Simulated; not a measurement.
Formation energies in the Au–Sc system, lowest calculated structure of each composition. The numbers are results of PBEsol (plane waves to 420 eV, PAW, scalar-relativistic), not measurements. Element references, the lowest calculated here: Au (Fm-3m), Sc (P6₃/mmc).

| phase | x(Sc) | space group | E_f (eV/atom) | above hull (eV/atom) |
|---|---|---|---|---|
| Au | 0.000 | Fm-3m | 0.00 | 0.00 |
| ScAu | 0.500 | Pm-3m | -0.83 | 0.00 |
| Sc2Au | 0.667 | Fm-3m | -0.43 | 0.12 |
| Sc | 1.000 | P6₃/mmc | 0.00 | 0.00 |

For Sc2Au a lower structure may exist, so the energies are upper bounds and are not judged. On the hull: ScAu.

This is the hull of the energies calculated here, no anion corrections; phases that were not calculated are missing from it. Values are rounded to 0.01 eV/atom. Not shown to be the ambient phase of their composition (a lower form may be missing, and a cell relaxed within its start's symmetry can be a saddle point): Sc2Au (Fm-3m). Spin-orbit coupling is missing from these energies, which matters for elements this heavy. The compounds carry no spin polarisation.
